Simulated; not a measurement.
Total density of states per atom from PBE in a plane-wave PAW code, in 0.25 eV bins, energy from the valence-band maximum:

(E (eV), states/eV/atom): (-7.85, 0.00); (-7.60, 0.00); (-7.35, 0.00); (-7.10, 0.00); (-6.85, 0.00); (-6.60, 0.00); (-6.35, 0.00); (-6.10, 0.00); (-5.85, 0.00); (-5.60, 0.00); (-5.35, 0.00); (-5.10, 0.00); (-4.85, 0.00); (-4.60, 0.00); (-4.35, 0.00); (-4.10, 0.00); (-3.85, 0.10); (-3.60, 0.22); (-3.35, 0.38); (-3.10, 0.64); (-2.85, 0.68); (-2.60, 0.67); (-2.35, 0.47); (-2.10, 1.06); (-1.85, 1.83); (-1.60, 2.37); (-1.35, 1.30); (-1.10, 0.90); (-0.85, 0.73); (-0.60, 0.49); (-0.35, 0.14); (-0.10, 0.03); (0.15, 0.00); (0.40, 0.01); (0.65, 0.04); (0.90, 0.07); (1.15, 0.10); (1.40, 0.12); (1.65, 0.15); (1.90, 0.18); (2.15, 0.21); (2.40, 0.24); (2.65, 0.27); (2.90, 0.33); (3.15, 0.39); (3.40, 0.40); (3.65, 0.44); (3.90, 0.44); (4.15, 0.40); (4.40, 0.45); (4.65, 0.50); (4.90, 0.55)

Task: Which compound is it?
(A) AlN, P6_3mc (Pearson symbol hP12)
(B) YN, rock salt
(C) CaO, rock salt
(D) MnS, nearly rock salt

Result: B, YN, rock salt. Top 1 eV of the valence band: N 2p 80 %, Y 4d 16 %. Bottom 1 eV of the conduction band: Y 4d 82 %, N 2p 17 %. Projections are on Löwdin-orthogonalised atomic valence shells; empty p or d shells of many metals are not among them.

Space group Fm-3m (rock salt). Symmetry was held in the PBE relaxation. The run is not spin-polarised. Scalar-relativistic: spin–orbit coupling is off unless named, which matters more the heavier the elements.

Potentials: the later of the program's two PAW sets.
